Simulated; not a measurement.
An input:

Input:
```yaml
crystal:
  lattice:
    - [-2.9159, 2.9159, 1.59095]
    - [2.9159, -2.9159, 1.59095]
    - [2.9159, 2.9159, -1.59095]
  atoms:
    - { symbol: Sn, position: [0.75, 0.25, 0.5] }
    - { symbol: Sn, position: [0.0, 0.0, 0.0] }
kpoints:
  mp_grid: { grid: [12, 12, 12] }
basis: { xc_grid: 2 }
hamiltonian:
  xc: lda
  pseudopotentials: { paw: { folder: ./paw }, kind: paw }
scf:
  occupations: { method: gaussian, width: 0.1 }
relax:
  f_tol: 0.02
  max_steps: 150
  cell: {}
output: { eigenvalues: true }
```

How many symmetry operations and irreducible k-points will the run report?

16 operations, 163 of 1728 k-points.

With a cutoff of 420 eV, how many plane waves at Γ?

1061.

It took roughly 40 core-seconds on shared server cores.

Space group I4_1/amd (β-Sn type). The LDA relaxation kept the symmetry of its start. Scalar-relativistic: spin–orbit coupling is off unless named, which matters more the heavier the elements.

Potentials: the earlier of the program's two PAW sets. The files were generated under PBE; for other functionals the program regenerates the frozen cores, and for LDA and PBEsol the local potential too.

The program is a plane-wave DFT code.
